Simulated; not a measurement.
Input:

TaSe2:
```cif
data_Se4Ta2
_chemical_formula_sum 'Ta2 Se4'
_space_group_name_H-M_alt 'P63/mmc'
_space_group_IT_number 194
_space_group_name_Hall '-P 6c 2c'
_cell_length_a 3.47073
_cell_length_b 3.47073
_cell_length_c 14.37213
_cell_angle_alpha 90.000
_cell_angle_beta 90.000
_cell_angle_gamma 120.000
loop_
_atom_site_label
_atom_site_type_symbol
_atom_site_symmetry_multiplicity
_atom_site_Wyckoff_symbol
_atom_site_fract_x
_atom_site_fract_y
_atom_site_fract_z
_atom_site_occupancy
Ta1 Ta 2 c 0.33333 0.66667 0.25000 1
Se1 Se 4 f 0.66667 0.33333 0.13337 1
```

This is the PBE-relaxed structure.

All from DFT-PBE with PAW potentials, unless another level is named. Estimate the electronic character.

metallic (no gap).

What about the density of states at the Fermi level?

0.98 states/eV per atom (mean over ±0.08 eV).

And the formation energy from the elements (no fitted shifts)?

-0.82 eV/atom.

Space group P6_3/mmc. The workflow started from a Materials Project entry (that database holds measured and hypothetical structures alike); the Crystallography Open Database files this formula in space group No. 194, but the cells were not matched. Whether it is the stable phase at ambient conditions was not checked. The PBE relaxation kept the symmetry of its start; its stability against distortions is not shown here. The workflow began spin-polarised and lost its moments. A crystal of weakly bound layers computed without a dispersion correction: the cell and the soft elastic constants depend strongly on that. The references are the lowest solids computed at this level, not always the standard phases. Spin–orbit coupling is left out wherever it is not named.

Potentials: the later of the program's two PAW sets.
